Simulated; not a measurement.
### Question
Monolayer Sc₂NO₂ (M2XT2 MXene (fcc sites)-type, P-3m1 in the vacuum cell, 5 atoms) is relaxed with r²SCAN+D4 in a plane-wave PAW code. What in-plane lattice and thickness result?

### Answer
a = 3.233 Å; 4.37 Å between the outermost nuclei.

Electronic character: metallic. Work function: 7.35 eV. Magnetic order: ferromagnetic. Net moment: 0.20 μB per atom. Bader charges: O -1.27, Sc +2.01, N -1.48 e.

The layer was typed in or built on a layer type; whether it exists free-standing was not checked. The cell was relaxed with r²SCAN+D4 under the symmetry of its start; its stability against distortions is not shown here. Spin order of the final state: ferromagnetic, chosen from 3 collinear starts compared on coarse meshes (ties went to the first, and starts can fall back to one state), not a proven ground state. Other orbital occupations within this spin state were not tried. No Hubbard U is applied.

Potentials: the later of the program's two PAW sets.
